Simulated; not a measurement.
The relaxed structure here is a generated cell of BiB: the first start was made by placing the elements on the sites of a structure type, and the end was not matched to a known phase here, so it may be hypothetical.

A relaxed structure of BiB. Space group Fm-3m (No. 225), rock salt type. All values below come from r2SCAN (plane waves to 500 eV, PAW, scalar-relativistic).

```cif
data_BBi
_chemical_formula_sum 'B1 Bi1'
_space_group_name_H-M_alt 'P 1'
_space_group_IT_number 1
_cell_length_a 3.71627
_cell_length_b 3.71627
_cell_length_c 3.71627
_cell_angle_alpha 60.000
_cell_angle_beta 60.000
_cell_angle_gamma 60.000
loop_
_space_group_symop_operation_xyz
  'x, y, z'
loop_
_atom_site_label
_atom_site_type_symbol
_atom_site_fract_x
_atom_site_fract_y
_atom_site_fract_z
_atom_site_occupancy
B1 B 0.00000 0.00000 0.00000 1
Bi1 Bi 0.50000 0.50000 0.50000 1
```

```json
{
  "volume_per_atom": "18.15 Å³",
  "band_gap": "no gap (metallic)",
  "Density of states at the Fermi level": "about 0.46 states/eV/atom (0.05 eV Fermi–Dirac broadening, 15×15×15 k-mesh)",
  "shortest_distances": "B–Bi 2.63 Å",
  "k-mesh": "15×15×15"
}
```

Band energies at high-symmetry points (eV from the Fermi level; labels of this space group; no spin-orbit coupling), from −5 eV up to 2.9 eV:

```
point                energies
-----  ----------------------
Γ      -0.09 -0.09 -0.09 0.24
X           -4.34 -3.05 -3.05
U                 -2.17 -0.80
K                 -2.17 -0.80
L         1.16 1.16 1.98 1.98
W                        2.31
```

No spin polarisation in the result.

The run could not lose the symmetry of its start: the end is stationary, and may be a saddle point rather than a minimum.
